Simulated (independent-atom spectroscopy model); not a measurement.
Calculated for a thin film: kinematic factor at the mean atomic weight, Rutherford cross section in the laboratory frame with L'Ecuyer screening, area = atoms × cross section. Energy loss, isotope splitting and nuclear resonances are left out, resolution is ideal, and atoms about as light as the ion give no peak. Conditions: 1 MeV ⁴He ions, scattering angle 170°.

Q: Every element of the compound shows at least one peak. Which elements are present, and in what ratio?

```
energy (keV)  relative intensity
         214               100.0
         497                91.2
```

In this model the signal per atom, relative to the largest, is 0.164 for the peak at 214, 1.00 for the peak at 497.

A: Na₃B₂₀. Assignments: 214 B, 497 Na. Intensity over signal per atom gives B 100.0/0.164 ≈ 610, Na 91.2/1.00 ≈ 91, in the ratio 20 : 3.
